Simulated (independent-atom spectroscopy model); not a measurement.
## Electron backscattering and penetration of CaMg₂

Material: CaMg₂, density 1.709 g/cm³ (from a cell in the Crystallography Open Database). Simulated by single-scattering Monte Carlo in a thick homogeneous target (6000 tracks per energy, so values carry statistical noise): Dirac partial-wave elastic cross sections of free atoms and continuous slowing down by the Joy-Luo formula, without straggling or secondary electrons. Tracks are followed down to 3 % of the beam energy or 100 eV, whichever is larger.

Input settings:

```yaml
task: "sem"
elements: ["Ca", "Mg"]
counts: [1, 2]
density: 1.709   # g/cm^3
beam_energy: [3, 15, 20]   # keV
tilt: 0   # deg
```

Beam tilt 0° from the normal.

```
beam (keV)  backscatter coefficient  mean exit energy / beam energy  depth holding 99 % of tracks (nm)  median deposition depth (nm)  radius holding 90 % of exits (nm)
         3                     0.19                            0.62                                210                            75                                120
        15                     0.18                            0.61                               3000                          1100                               1900
        20                     0.17                            0.62                               5000                          1800                               3000
```

Run: 1.6 s of CPU time on 1 thread of Intel(R) Xeon(R) Processor @ 2.60GHz (shared host), peak memory 0.87 GiB.
